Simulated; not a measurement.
C2F4 on a (100) slab of HfN (Fm-3m (No. 225)), 3 planes, outer planes HfN (top) and HfN (bottom), 1 a cell of 40.8 Å², relaxed and still whole (its atoms last):

```
CELL_PARAMETERS angstrom
6.38781 0.00000 0.00000
0.00000 6.38781 0.00000
0.00000 0.00000 22.51687
ATOMIC_POSITIONS crystal
Hf 0.25000 0.25000 0.35529
Hf 0.25000 0.75000 0.35529
Hf 0.75000 0.25000 0.35529
Hf 0.75000 0.75000 0.35529
N 0.50000 0.50000 0.35529
N 0.50000 0.00000 0.35529
N 0.00000 0.50000 0.35529
N 0.00000 0.00000 0.35529
Hf 0.50006 0.50013 0.45478
Hf 0.50009 0.00000 0.45480
Hf 0.99936 0.50013 0.45471
Hf 0.99936 0.00002 0.45472
N 0.74974 0.75001 0.45191
N 0.74971 0.25013 0.45196
N 0.24971 0.75011 0.45221
N 0.24975 0.25002 0.45226
Hf 0.74962 0.74998 0.54953
Hf 0.74983 0.25050 0.54945
Hf 0.24879 0.74979 0.54944
Hf 0.24896 0.25041 0.54952
N 0.99942 0.00019 0.55890
N 0.99938 0.50015 0.55913
N 0.49955 0.00013 0.55897
N 0.49928 0.50015 0.55908
F 0.40419 0.21652 0.72185
C 0.56197 0.10282 0.70154
F 0.72343 0.21790 0.68290
C 0.55962 0.89492 0.69868
F 0.71945 0.78313 0.67717
F 0.39885 0.77806 0.71530
```

Computed with an electronic-structure code, DFT PBE+D3(BJ), scalar-relativistic, plane waves, PAW. Cutoff 420 eV; k points 3×3×1 on the computed 30-atom cell (Γ-centred); Gaussian smearing, width 0.10 eV; no spin polarisation. A dipole correction removes the field between periodic images along c.

It binds with 0.39 eV a molecule against the clean slab and the free molecule (no zero-point or thermal terms); its shortest contact is F–Hf 2.89 Å. Take first-order desorption with no barrier to adsorption, no reaction on the face and an assumed prefactor of 10^13 s⁻¹.

(1) How long does a molecule stay at 300 K?

(2) Where does its peak lie in a desorption experiment heated at 5 K/s?

(3) Is this physisorption or chemisorption?

Answers

(1) τ = ν⁻¹·exp(E/k_BT) with k_BT = 0.0259 eV: E/k_BT = 15.1, so τ ≈ 4×10^-7 s. At about one hit a site a second (10⁻⁶ mbar) the coverage is near τ × 1 s⁻¹, so a layer needs roughly 3×10^0 mbar.

(2) The peak obeys E/(k_B·T_p²) = (ν/β)·exp(−E/k_BT_p). Solving gives T_p ≈ 151 K (E/k_BT_p = 29.9). An error of 0.1 eV in E moves it by about 39 K, and larger molecules have larger prefactors, which lowers it.

(3) The tightest contact, F–Hf 2.89 Å, is 1.24 times the sum of covalent radii, and deformation and lateral interaction add up to -0.01 eV; about 0.03 e cross the plane between them. It lies between the two: closer or more distorted than a van der Waals contact, longer than a covalent bond.

Wall times, where recorded: PBE+D3(BJ) cell relaxation (2 atoms), 4.2 s; PBE+D3(BJ) single point (3 runs, 6 to 30 atoms), 4 to 52 s each; PBE+D3(BJ) relaxation (4 runs, 6 to 30 atoms), 26 s to 36 min each. They ran on 4 threads of Arm Neoverse V1 or Arm Neoverse V2. Launch command of the longest: `dft run input.yaml --threads 4 --pin off --max-ram 10240MiB --backend cpu --events-out ev --progress --plain --runs-dir out`. Each time covers all that its run computed. The hosts were shared with other jobs. The program was a development build.
